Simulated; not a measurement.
Space group Pm-3m (No. 221); a = b = c = 2.571 Å, α = β = γ = 90.00°

```json
[
 {"atom": "Ir", "site": "1a", "symmetry": "m-3m", "x": "0.0000", "y": "0.0000", "z": "0.0000"}
]
```

Question: Do the factor-group analysis of the Γ-point phonons.

Answer: Point group m-3m, 1 atom in the primitive cell, 3 modes. Γ = T1u. Acoustic: T1u. IR active: none. Raman active: none. Silent: none. (Labels as in phonopy's character tables, standard setting.)

Question: State what symmetry allows for the dielectric, piezoelectric and elastic tensors.

Answer: 
| Quantity | Value |
|---|---|
| Point group | m-3m |
| Centre of inversion | yes |
| Chiral (Sohncke) group | no |
| Spontaneous polarisation | forbidden |
| Dielectric tensor | 1 independent; non-zero ε11, ε22, ε33 |
| Piezoelectric tensor | all zero |
| Elastic tensor | 3 independent; non-zero C11, C12, C13, C22, C23, C33, C44, C55, C66 |

(Cartesian frame: a along x, b in the xy plane; Voigt indices.)

Relaxed structure: PBE, not spin-polarised, no dispersion term. This is a model phase: the elements were set into a structure type, and it need not exist. (spglib and pymatgen; tolerance 0.01 Å.)
